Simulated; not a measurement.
The start is a relaxed Zr cell displaced along its unstable phonon at q = (0, 0, ½) of its primitive reciprocal cell (78i cm⁻¹), largest move 0.15 Å. A full variable-cell relaxation at zero pressure is run with PBE (plane waves to 420 eV, PAW, scalar-relativistic). The first steps use a coarse 12×12×6 k-mesh.

Input geometry:
```yaml
crystal:
  lattice:
    - [3.01635, 0.00000, 0.00000]
    - [-1.50818, 2.61224, 0.00000]
    - [0.00000, 0.00000, 6.05771]
  atoms:
    - { symbol: Zr, position: [0.02871, 0.05742, 0.25000] }
    - { symbol: Zr, position: [0.97129, 0.94258, 0.75000] }
```

Which atoms feel the largest initial force, and how large is it?

0.27 eV/Å, on Zr1, Zr2 (atoms numbered as listed).

How much energy is released per atom?

0.34 eV/atom.

How does the volume change?

-2.0 %, from 23.87 to 23.40 Å³/atom.

Does it find its way back to the structure it was made from?

It does not go back: it reaches P6₃/mmc (No. 194), hcp (Mg type), 0.37 eV/atom below the parent.

How do the shortest distances between atoms change?

The closest pairs of elements (up to four, under 3.6 Å), start → end: Zr–Zr 3.02 → 3.19 Å.

Is the relaxed structure metallic? Give its gap.

No gap (metallic).

Give the final cell and atomic positions.


Space group P6₃/mmc (No. 194); a = 3.232 Å, b = 3.232 Å, c = 5.174 Å, α = 90.00°, β = 90.00°, γ = 120.00°

```
atom  site  symmetry       x       y       z
----  ----  --------  ------  ------  ------
Zr      2d      -6m2  0.6667  0.3333  0.2500
```

Final values are on a 17×17×9 k-mesh of the relaxed cell. No spin polarisation in the result.

The run could not lose the symmetry of its start.

Of the parent cell (P6/mmm (No. 191)): it is a generated cell of Zr: the first start was made by placing the elements on the sites of a structure type, and the end was not matched to a known phase here, so it may be hypothetical. Known forms of Zr include space group No. 194.
